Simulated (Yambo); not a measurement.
Absorption of SrO2 (space group I4/mmm, No. 139) under isotropic strain of -0.7 % on all lattice vectors with and without the electron-hole interaction (Yambo, PBEsol bands; 10×10×10 mesh, 2 valence and 3 conduction bands, static screening with 26 bands and a 4 Ry block, scissor 2.28 eV, Tamm-Dancoff; field along x). Axes are Cartesian, with cell vectors (Å) (-1.74, 1.74, 3.28), (1.74, -1.74, 3.28), (1.74, 1.74, -3.28).

```csv
E (eV),"Im ε, BSE","Im ε, independent quasiparticles"
2.55,0.02,0.01
2.65,0.02,0.01
2.75,0.02,0.01
2.85,0.02,0.01
2.95,0.03,0.01
3.05,0.03,0.01
3.15,0.04,0.01
3.25,0.06,0.01
3.35,0.09,0.01
3.45,0.16,0.01
3.55,0.17,0.01
3.65,0.11,0.01
3.75,0.07,0.01
3.85,0.05,0.01
3.95,0.04,0.01
4.05,0.04,0.01
4.15,0.04,0.02
4.25,0.04,0.02
4.35,0.05,0.02
4.45,0.05,0.02
4.55,0.06,0.02
4.65,0.07,0.02
4.75,0.09,0.02
4.85,0.12,0.03
4.95,0.17,0.03
5.05,0.25,0.04
5.15,0.32,0.04
5.25,0.36,0.05
5.35,0.33,0.06
5.45,0.28,0.08
5.55,0.25,0.11
5.65,0.24,0.16
5.75,0.27,0.26
5.85,0.29,0.37
5.95,0.31,0.45
6.05,0.34,0.44
6.15,0.37,0.42
6.25,0.39,0.40
6.35,0.45,0.35
6.45,0.48,0.30
6.55,0.55,0.27
6.65,0.56,0.23
6.75,0.62,0.20
6.85,0.68,0.18
6.95,0.80,0.17
7.05,1.02,0.15
7.15,1.31,0.14
7.25,1.87,0.14
7.35,2.69,0.14
7.45,4.44,0.14
7.55,6.89,0.15
7.65,7.43,0.16
7.75,5.23,0.18
7.85,3.03,0.20
7.95,1.96,0.23
8.05,1.39,0.28
8.15,1.18,0.33
8.25,1.06,0.40
8.35,1.00,0.52
8.45,1.14,0.75
8.55,1.20,1.10
8.65,1.38,1.43
8.75,1.44,1.89
8.85,1.22,2.52
8.95,1.06,2.82
```

The scissor comes from a G0W0 run whose convergence isn't established. Broadening 0.15 eV. The band window holds all transitions up to 9.0 eV. Fine structure above the onset can come from the mesh.

Geometry strained from the cell relaxed with PBEsol, atoms relaxed again; primitive cell a = b = c = 4.1063 Å, α = β = 129.75°, γ = 73.81°.
